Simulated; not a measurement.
The relaxed structure here is a generated cell of Cr: the first start was made by placing the elements on the sites of a structure type, and the end was not matched to a known phase here, so it may be hypothetical. Known forms of Cr include space group No. 229.

One stationary structure of Cr. All values below come from PBEsol (plane waves to 420 eV, PAW, scalar-relativistic).

```
CELL_PARAMETERS angstrom
      2.30867     0.00000     0.00000
      0.00000     2.30867     0.00000
      0.00000     0.00000     2.30867
ATOMIC_POSITIONS crystal
  Cr 0.00000 0.00000 0.00000
```

Q: Determine the symmetry and give the standard cell with its independent sites.

A: Space group Pm-3m (No. 221); a = b = c = 2.3087 Å, α = β = γ = 90.00°

```json
[
 {"atom": "Cr", "site": "1a", "symmetry": "m-3m", "x": "0.0000", "y": "0.0000", "z": "0.0000"}
]
```

This is the simple cubic type.

Q: Give the shortest distances between elements (the closest pairs, up to four, under 3.6 Å).

A: Cr–Cr 2.31 Å.

The volume per atom is 12.31 Å³, the density is 7.02 g/cm³ and the band gap comes out as no gap (metallic). The density of states at the Fermi level comes out as about 1.5 states/eV/atom (0.05 eV Fermi–Dirac broadening, 20×20×20 k-mesh). The magnetic moment is zero (the starting moments vanished).

No spin polarisation in the result: the starting moments vanished. A magnetic state may lie lower.

The run could not lose the symmetry of its start, so the end can be a saddle point.
